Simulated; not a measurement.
RaAl (CsCl-type structure)

Computed with an electronic-structure code (plane waves, PAW, 600 eV cutoff): PBEsol, scalar-relativistic, no spin polarisation, Γ-centred 8×8×8 mesh, 0.05 eV Gaussian smearing; PAW files: the program's generated set soft_2.

Space group Pm-3m (No. 221). a = 4.165 Å, b = 4.165 Å, c = 4.165 Å, α = 90.00°, β = 90.00°, γ = 90.00°
| atom | site | symmetry | x | y | z |
| --- | --- | --- | --- | --- | --- |
| Ra | 1a | m-3m | 0.0000 | 0.0000 | 0.0000 |
| Al | 1b | m-3m | 0.5000 | 0.5000 | 0.5000 |

This is a trial structure made by placing the elements on a prototype's sites, so it needn't be the stable form.

Question: Which orbitals carry the states at the Fermi level, and how many states are there?

Answer: Within 0.1 eV of it: Al 3p 91 % (shares among the projected shells). The density of states at the Fermi level is about 1.8 states/eV per cell, averaged over 0.3 eV.

Density of states (tetrahedra, averaged over 0.4 eV; states/eV per cell of 2 atoms; energy in eV from the Fermi level; projections on Löwdin-orthogonalised atomic orbitals, summed over sites):

| E | total | Al 3p | Al 3s | Ra 7s | Ra 6p | Ra 6s |
| --- | --- | --- | --- | --- | --- | --- |
| -5.65 | 0.15 | 0.01 | 0.06 | 0.08 | 0.01 | 0.01 |
| -5.25 | 0.28 | 0.02 | 0.13 | 0.11 | 0.02 | 0.01 |
| -4.85 | 0.47 | 0.03 | 0.25 | 0.15 | 0.03 | 0.01 |
| -4.45 | 1.85 | 0.08 | 1.41 | 0.21 | 0.09 | 0.01 |
| -4.05 | 2.00 | 0.12 | 1.66 | 0.07 | 0.09 | 0.00 |
| -3.65 | 0.19 | 0.03 | 0.15 | 0.00 | 0.00 | 0.00 |
| -3.25 | 0.03 | 0.00 | 0.03 | 0.00 | 0.00 | 0.00 |
| -2.85 | 0.00 | 0.00 | 0.00 | 0.00 | 0.00 | 0.00 |
| -2.45 | 0.10 | 0.06 | 0.01 | 0.03 | 0.00 | 0.00 |
| -2.05 | 0.32 | 0.19 | 0.03 | 0.07 | 0.01 | 0.01 |
| -1.65 | 0.88 | 0.62 | 0.05 | 0.12 | 0.02 | 0.02 |
| -1.25 | 2.19 | 1.59 | 0.11 | 0.21 | 0.07 | 0.02 |
| -0.85 | 1.83 | 1.35 | 0.09 | 0.12 | 0.07 | 0.01 |
| -0.45 | 1.25 | 0.94 | 0.06 | 0.03 | 0.04 | 0.01 |
| -0.05 | 1.67 | 1.30 | 0.04 | 0.01 | 0.07 | 0.00 |
| 0.35 | 1.94 | 1.21 | 0.05 | 0.02 | 0.05 | 0.00 |
| 0.75 | 1.10 | 0.65 | 0.07 | 0.08 | 0.02 | 0.00 |
| 1.15 | 1.73 | 1.05 | 0.08 | 0.18 | 0.02 | 0.01 |
| 1.55 | 2.80 | 1.48 | 0.05 | 0.15 | 0.03 | 0.01 |
| 1.95 | 2.62 | 0.81 | 0.01 | 0.20 | 0.01 | 0.02 |
| 2.35 | 1.16 | 0.24 | 0.01 | 0.20 | 0.01 | 0.01 |
| 2.75 | 0.71 | 0.10 | 0.00 | 0.12 | 0.00 | 0.01 |
| 3.15 | 1.67 | 0.09 | 0.01 | 0.12 | 0.00 | 0.01 |
| 3.55 | 2.22 | 0.08 | 0.02 | 0.10 | 0.01 | 0.00 |
| 3.95 | 2.40 | 0.11 | 0.04 | 0.09 | 0.01 | 0.00 |
| 4.35 | 2.46 | 0.13 | 0.06 | 0.14 | 0.01 | 0.00 |
| 4.75 | 2.32 | 0.15 | 0.04 | 0.08 | 0.00 | 0.00 |
| 5.15 | 2.06 | 0.14 | 0.02 | 0.10 | 0.00 | 0.00 |

The calculation's cell holds 23 valence electrons, an odd number. Without magnetic order each band takes two, so one stays part-filled and the crystal must be a metal.

For elements this heavy, spin–orbit coupling would shift levels and gaps; it isn't included here.

Cost: the PBEsol single point behind this (2 atoms in its input) took 6.8 s of wall time on 4 threads (processor not recorded). The program was a development build.
